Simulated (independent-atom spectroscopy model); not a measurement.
Angle-resolved photoemission from 1.8 nm Al₂O₃ on Si

Simulated: angle-resolved photoelectron peak ratio of a uniform film on a substrate, with effective attenuation lengths from TPP-2M inelastic mean free paths (nominal band gaps) corrected for elastic scattering by the single-scattering albedo, Dirac-Hartree-Slater cross sections, magic-angle geometry in the dipole approximation. Angles are from the surface normal. Film Al₂O₃ (3.6 g/cm³) on Si (2.33 g/cm³), photon energy 1486.7 eV, peaks O 1s (film) and Si 2s (substrate).

Attenuation lengths: 2.13 nm for the film peak in the film, 2.85 nm for the substrate peak in the film and 2.75 nm in the substrate.

The ratio is R = R∞·[1 − exp(−d/(L_f cos θ))]/exp(−d/(L_s cos θ)), with L_f and L_s the first two lengths and R∞ = 3.019 the ratio of the bulk signals, which holds the third.

```
emission angle (°)  film/substrate ratio
                 0                  3.23
                10                  3.30
                20                  3.50
                30                  3.90
                40                  4.59
                45                  5.14
                50                  5.89
                55                  6.99
```
